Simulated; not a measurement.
A starting guess for AlNi:

```
CELL_PARAMETERS angstrom
      2.95500     0.00000     0.00000
      0.00000     2.95500     0.00000
      0.00000     0.00000     2.95500
ATOMIC_POSITIONS crystal
  Al 0.00000 0.00000 0.00000
  Ni 0.50000 0.50000 0.50000
```
Starting moments (μB, in the order of the atoms Al Ni): 0.0 2.0.

Q: What pressure does plane-wave PAW PBEsol find here?

A: -13.3 GPa.

Q: Cell and atoms are relaxed under the start's symmetry. What changes?

A: The volume shrinks by 9.0 % and the energy changes by -52 meV/atom; space group Pm-3m. Structure at the end of this first relaxation, on a coarse k-mesh:
```
CELL_PARAMETERS angstrom
      2.86352     0.00000     0.00000
      0.00000     2.86352     0.00000
      0.00000     0.00000     2.86352
ATOMIC_POSITIONS crystal
  Al 0.00000 0.00000 0.00000
  Ni 0.50000 0.50000 0.50000
```

Symmetry was held in the PBEsol relaxation. The workflow began spin-polarised and lost its moments.

Potentials: the later of the program's two PAW sets.
